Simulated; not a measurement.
A starting guess for Be:

```yaml
crystal:
  lattice:
    - [2.29000, 0.00000, 0.00000]
    - [-1.14500, 1.98320, 0.00000]
    - [0.00000, 0.00000, 3.58843]
  atoms:
    - { symbol: Be, position: [0.33333, 0.66667, 0.75000] }
    - { symbol: Be, position: [0.66667, 0.33333, 0.25000] }
```

What pressure does the unnamed program at the PBE level (PAW) find here?

-3.5 GPa.

Cell and atoms are relaxed under the start's symmetry. What changes?

The volume shrinks by 3.0 % and the energy changes by -3 meV/atom; space group P6_3/mmc. Structure at the end of this first relaxation, on a 16×16×9 k-mesh:
```yaml
crystal:
  lattice:
    - [2.26580, 0.00000, 0.00000]
    - [-1.13290, 1.96224, 0.00000]
    - [0.00000, 0.00000, 3.55715]
  atoms:
    - { symbol: Be, position: [0.33333, 0.66667, 0.75000] }
    - { symbol: Be, position: [0.66667, 0.33333, 0.25000] }
```

Symmetry was held in the PBE relaxation.

Potentials: the earlier of the program's two PAW sets.
